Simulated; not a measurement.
Relaxed-ion elastic tensor of Bi₂SO₂ in space group P-3m1 (No. 164; Bi on 2d, S on 1b, O on 2d) in GPa (Voigt order), the unnamed program at the PBEsol level (PAW); density 8.80 g/cm³, 18.19 Å³ per atom.

```csv
,1,2,3,4,5,6
1,152,80.5,83.0,7.9,0.0,0.0
2,80.5,152,83.0,-7.9,0.0,0.0
3,83.0,83.0,160,0.0,0.0,0.0
4,7.9,-7.9,0.0,60.0,0.0,0.0
5,0.0,0.0,0.0,0.0,60.0,7.9
6,0.0,0.0,0.0,0.0,7.9,35.8
```

Problem. Is the crystal mechanically stable?

Solution. Yes: the smallest eigenvalue of C is 33.5 GPa.

Problem. Work out the Voigt, Reuss and Hill averages.

Solution. K_V = 106, K_R = 106, K_H = 106; G_V = 45.7, G_R = 42.0, G_H = 43.9 GPa.

Problem. Give Young's modulus, Poisson's ratio, Pugh's ratio and the universal anisotropy index.

Solution. E = 9KG/(3K + G) = 116 GPa; ν = 0.32; K/G = 2.43 (ductile by the Pugh limit of 1.75); A_U = 5G_V/G_R + K_V/K_R − 6 = 0.44.

Problem. Estimate the sound speeds and the Debye temperature.

Solution. v_l = √((K + 4G/3)/ρ) = 4330 m/s, v_t = √(G/ρ) = 2230 m/s, mean 2500 m/s; Θ = (h/k)(3n/4πV)^(1/3) v_m = 283 K.

Problem. How much does each axis shrink under pressure?

Solution. Linear compressibilities β_i = Σ_j S_ij (j = 1 to 3): x 3.3, y 3.3, z 2.8 per TPa.

The start of the workflow was typed in or built on a structure type; neither database checked (COD, Materials Project) lists it. Whether it is the stable phase at ambient conditions was not checked. The PBEsol relaxation kept the symmetry of its start; its stability against distortions is not shown here. The volume moved by 33 % from the start of the relaxation. Scalar-relativistic: spin–orbit coupling is off unless named, which matters more the heavier the elements.

Potentials: the earlier of the program's two PAW sets. The files were generated under PBE; for other functionals the program regenerates the frozen cores, and for LDA and PBEsol the local potential too.
